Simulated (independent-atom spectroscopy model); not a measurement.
# X-ray reflectivity of Pd / SiO₂

Simulated: specular X-ray reflectivity by Parratt recursion with Névot-Croce roughness and Henke factors; no beam divergence or background; θ is the grazing angle of incidence, not 2θ. Photon energy 8047.8 eV; layers from the top.

```
layer  density (g/cm³)  thickness (nm)  roughness of its top (nm)
   Pd            11.79            12.8                       0.17
 SiO₂              2.2       substrate                       0.62
```

(θ (°), log₁₀ R): (0.100, -0.02), (0.150, -0.03), (0.200, -0.04), (0.250, -0.05), (0.300, -0.07), (0.350, -0.09), (0.400, -0.14), (0.450, -0.23), (0.500, -0.50), (0.550, -1.23), (0.600, -1.64), (0.650, -1.28), (0.700, -1.33), (0.750, -1.66), (0.800, -2.31), (0.850, -2.63), (0.900, -2.18), (0.950, -2.04), (1.000, -2.13), (1.050, -2.42), (1.100, -2.94), (1.150, -3.19), (1.200, -2.84), (1.250, -2.66), (1.300, -2.68), (1.350, -2.87), (1.400, -3.22), (1.450, -3.55), (1.500, -3.43), (1.550, -3.22), (1.600, -3.16), (1.650, -3.24), (1.700, -3.45), (1.750, -3.72), (1.800, -3.83), (1.850, -3.71), (1.900, -3.61), (1.950, -3.61), (2.000, -3.71), (2.050, -3.88), (2.100, -4.04), (2.150, -4.07), (2.200, -4.01), (2.250, -3.97), (2.300, -4.00), (2.350, -4.10), (2.400, -4.22), (2.450, -4.30), (2.500, -4.32), (2.550, -4.30), (2.600, -4.30), (2.650, -4.34), (2.700, -4.41), (2.750, -4.49), (2.800, -4.55), (2.850, -4.57), (2.900, -4.57), (2.950, -4.59), (3.000, -4.64), (3.050, -4.69)

The reflectivity stays below one half from 0.5° on. Away from its ends the grid shows 6 minima deeper than 0.02 in log₁₀ R, and log₁₀ R is -4.7 at 3.05°.
